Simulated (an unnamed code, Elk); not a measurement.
# Core holes on W in elemental W

```
CELL_PARAMETERS angstrom
3.18436 0.00000 0.00000
0.00000 3.18436 0.00000
0.00000 0.00000 3.18436
ATOMIC_POSITIONS crystal
W 0.00000 0.00000 0.00000
W 0.50000 0.50000 0.50000
```

The cell is held at a set volume and isn't relaxed, so it needn't be at zero pressure.

All numbers are PBE results (scalar-relativistic) from Elk 11.2.3 (with local patches), with a Γ-centred 8×8×8 k mesh, Fermi–Dirac smearing of 0.082 eV, R·Kmax = 7, lmax = 8, sphere radii W 2.47 bohr, no spin polarisation. Methods: all-electron APW+lo with Dirac cores.

Spin–orbit coupling is left out of the bands (the Dirac cores keep it), which matters for the heavy atoms. Elk's basis wasn't converged run by run.

Part or all of an electron is taken from a core state of atom 1 (W) and put into the lowest empty bands, so the cell stays neutral. The hole repeats at 3.2 Å and is shared by both spins, which makes its energy higher than that of a spin-polarised hole, most of all for deep s shells.

| hole | ground-state level below the Fermi level (eV) | ΔE per electron (eV) | level below the new Fermi level (eV) | valence charge drawn into the sphere (e) |
| --- | --- | --- | --- | --- |
| 0.50 in 4d5/2 | 228.20 | 230.90 | 233.68 | ? |
| 1.00 in 4d5/2 | 228.20 | 233.73 | 239.43 | 1.093 |
| 1.00 in 4d3/2 | 240.69 | ? | 252.24 | 1.093 |

Question: Give the missing entry: row "0.50 in 4d5/2", column "valence charge drawn into the sphere (e)".

Answer: 0.545.

Question: What belongs in the row "1.00 in 4d3/2", column "ΔE per electron (eV)"?

Answer: 246.37.

Question: Which two entries should agree by Slater's transition-state argument, and do they?

Answer: The level at half a hole and the energy of the whole hole: 233.68 against 233.73 eV, a difference of -0.05 eV. The whole hole costs 5.5 eV more than the depth of the ground-state level.

Question: What spin–orbit splitting do the two whole holes give?

Answer: 12.64 eV, against 12.49 eV between the ground-state levels.

Question: What does the unnamed code give on PAW files with a hole dataset, in the same cell and mesh (cutoff 420 eV, files made under PBE, valence without spin)?

Answer: 4d 238.23 eV. For p, d and f shells these are weighted means of the spin–orbit lines, which lie above the line of higher j. The two programs treat the hole's spin and the core's relativity in different ways, so their absolute values needn't agree.

Question: Replace the atom by Re (the equivalent core). How alike is the screening?

Answer: The sphere gains 1.112 e over the ground state, against 1.093 e of valence charge with the whole hole.

Wall times with 2 atoms in the input: unnamed code, 3.4 s, on one thread of Arm Neoverse V1. The hosts were shared with other jobs. The unnamed code was a development build.
